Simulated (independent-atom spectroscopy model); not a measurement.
Simulated ion backscattering from a thin film (Rutherford cross sections with L'Ecuyer screening, mean atomic weights, no energy loss or resonances); ideal resolution, and atoms about as light as the ion give no peak. Conditions: 2 MeV ⁴He ions, scattering angle 120°.

Question: Every element of the compound shows at least one peak. Which elements are present, and in what ratio?

| energy (keV) | relative intensity |
| --- | --- |
| 1214 | 12.0 |
| 1300 | 8.2 |
| 1629 | 100.0 |

In this model the signal per atom, relative to the largest, is 0.180 for the peak at 1214, 0.246 for the peak at 1300, 1.00 for the peak at 1629.

Answer: Mg₂SiNi₃. Assignments: 1214 Mg, 1300 Si, 1629 Ni. Intensity over signal per atom gives Mg 12.0/0.180 ≈ 67, Si 8.2/0.246 ≈ 33, Ni 100.0/1.00 ≈ 100, in the ratio 2 : 1 : 3.
